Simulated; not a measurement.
MgSn (R-3m): from strained cells to moduli

```
Mg Sn
1.0
     1.71323    0.98913    4.63486
    -1.71323    0.98913    4.63486
     0.00000   -1.97827    4.63486
Mg Sn
1 1
Cartesian
  0.0000 0.0000 0.0000
  0.0000 0.0000 6.9523
```

Level of theory, where no other is named: PBEsol, all-electron LAPW, scalar-relativistic. k mesh 16×16×16, Fermi-Dirac smearing of 0.100 eV, basis error target 1 meV/atom. The cell was relaxed by PAW under this functional. This phase needn't be the one found at ambient conditions.

The cell is trigonal and carries a residual pressure of 0.03 GPa at this level. Each strain component that symmetry leaves independent is applied at ±0.003 and ±0.006, the ions relax wherever a strain frees them, and the stress (tension positive, GPa) is read. Shears are engineering strains, γ = 2ε.

```
strain    size      σxx      σyy      σzz      σyz     σxz     σxy
    xx  -0.006  -0.4301  -0.2269  -0.2753   0.0491  0.0000  0.0000
    xx  -0.003  -0.2261  -0.1252  -0.1489   0.0240  0.0000  0.0000
    xx  +0.003   0.1713   0.0716   0.0956  -0.0230  0.0000  0.0000
    xx  +0.006   0.3648   0.1668   0.2139  -0.0450  0.0000  0.0000
    zz  -0.006  -0.2769  -0.2769  -0.4611   0.0000  0.0000  0.0000
    zz  -0.003  -0.1496  -0.1496  -0.2431   0.0000  0.0000  0.0000
    zz  +0.003   0.0950   0.0950   0.1915   0.0000  0.0000  0.0000
    zz  +0.006   0.2131   0.2131   0.4069   0.0000  0.0000  0.0000
    yz  -0.006   0.0206  -0.0747  -0.0284  -0.1554  0.0000  0.0000
    yz  -0.003  -0.0024  -0.0497  -0.0261  -0.0776  0.0000  0.0000
    yz  +0.003  -0.0494  -0.0027  -0.0261   0.0774  0.0000  0.0000
    yz  +0.006  -0.0735   0.0194  -0.0284   0.1547  0.0000  0.0000
```

The slope is [8(σ(+δ) − σ(−δ)) − (σ(+2δ) − σ(−2δ))]/(12δ), and the program imposes the crystal's symmetry on the matrix.

**Question.** What are the independent elastic constants?

**Answer.** C11 = 66.2, C12 = 32.8, C13 = 40.7, C14 = -7.8, C33 = 72.5, C44 = 25.8 GPa.

**Question.** Is the crystal stable against homogeneous strain?

**Answer.** The least eigenvalue of the 6×6 matrix is 12.2 GPa, so yes.

**Question.** What moduli does a random aggregate of grains have?

**Answer.** Voigt and Reuss bounds: B from 47.6 to 48.2 and G from 16.4 to 19.7 GPa; their means are B = 47.9 and G = 18.1 GPa. Then E = 9BG/(3B + G) = 48.1 GPa, ν = (3B − 2G)/(6B + 2G) = 0.332 and B/G = 2.65, on the ductile side of Pugh's 1.75 (a rule of thumb).

**Question.** With the density of 5.039 g/cm³, how fast does sound travel, and what Debye temperature follows?

**Answer.** 

```tsv
direction	slow (m/s)	middle (m/s)	fast (m/s)
x	1556	2454	3625
y	1821	2199	3665
z	2264	2264	3792
```

The mean of v⁻³ over directions and branches gives v_m = 2086 m/s and θ_D = (ħ/k_B) v_m (6π²n)^(1/3) = 217 K, n being atoms per volume. Young's modulus spans 33 to 75 GPa over directions, and the universal anisotropy index is 1.02.

**Question.** How far do the constants move if PAW replaces LAPW in the same cell?

**Answer.** 

```tsv
constant	LAPW (GPa)	PAW (GPa)	difference
C11	66.2	66.2	0.0
C12	32.8	32.9	0.1
C13	40.7	40.8	0.1
C14	-7.8	-7.8	0.0
C33	72.5	72.5	0.0
C44	25.8	25.8	0.0
```

Caveats: responses of metals move with mesh and smearing; the frozen-core PAW files of the compared runs were fitted under PBE, their cores solved anew for this functional.

Of two timed runs behind this (PBEsol elastic-constant; inputs of 2 atoms), the shorter took 7.3 min of wall time and the longer 30 min, on one thread of Arm Neoverse V1. Launch command: `dft run input.yaml --threads 1 --pin off --max-ram 2560MiB --backend cpu --events-out ev --progress --plain --runs-dir out`. The hosts were shared, and the program was a development build.
